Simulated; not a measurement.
Antimony-doped silicon (diamond structure, an ordered model cell with one Si atom replaced by Sb), SbSi₃₁ in space group I-43m (No. 217; Pearson symbol cI64) at seven volumes, the unnamed program at the PBE level (PAW), atoms relaxed at each in a fixed cubic cell. One row is withheld.

| V (Å³/atom) | P (GPa) |
|---|---|
| 18.896 | 10.04 |
| 19.519 | ? |
| 20.141 | 2.83 |
| 20.764 | 0.00 |
| 21.387 | -2.41 |
| 22.010 | -4.45 |
| 22.633 | -6.18 |

### Question
Fit the shown pressures and predict the withheld one.

### Answer
P = (3/2)B₀(x^(7/2) − x^(5/2))[1 + (3/4)(B′ − 4)(x − 1)] with x = (V₀/V)^(2/3). Least squares on the six rows gives V₀ = 20.764 Å³/atom, B₀ = 86.6 GPa, B′ = 4.38. At V = 19.519, x = 1.0421 and P = 6.13 GPa. The run itself gave 6.15 GPa.

The start of the workflow was typed in or built on a structure type; neither database checked (COD, Materials Project) lists it. Whether it is the stable phase at ambient conditions was not checked. The cell was relaxed with PBE under the symmetry of its start; its stability against distortions is not shown here. Scalar-relativistic: spin–orbit coupling is off unless named, which matters more the heavier the elements.

Potentials: the later of the program's two PAW sets.
